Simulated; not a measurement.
Data:

TiPbO3:
```cif
data_O3PbTi
_chemical_formula_sum 'Pb1 Ti1 O3'
_space_group_name_H-M_alt 'Pm-3m'
_space_group_IT_number 221
_space_group_name_Hall '-P 4 2 3'
_cell_length_a 3.93496
_cell_length_b 3.93496
_cell_length_c 3.93496
_cell_angle_alpha 90.000
_cell_angle_beta 90.000
_cell_angle_gamma 90.000
loop_
_atom_site_label
_atom_site_type_symbol
_atom_site_symmetry_multiplicity
_atom_site_Wyckoff_symbol
_atom_site_fract_x
_atom_site_fract_y
_atom_site_fract_z
_atom_site_occupancy
Pb1 Pb 1 a 0.00000 0.00000 0.00000 1
Ti1 Ti 1 b 0.50000 0.50000 0.50000 1
O1 O 3 c 0.00000 0.50000 0.50000 1
```

This is the r²SCAN-relaxed structure.

Problem. All from the unnamed program at the r²SCAN level (PAW), unless another level is named. Predict the Debye temperature from the elastic constants.

Solution. 509 K.

Problem. What about the highest zone-centre frequency (without LO–TO term)?

Solution. 485 cm⁻¹.

This is a known high-temperature phase of the composition, computed here at zero pressure and temperature. The r²SCAN relaxation kept the symmetry of its start. At this level the phase is dynamically unstable (imaginary phonons). No spin polarisation was allowed. Scalar-relativistic: spin–orbit coupling is off unless named, which matters more the heavier the elements.

Potentials: the later of the program's two PAW sets.
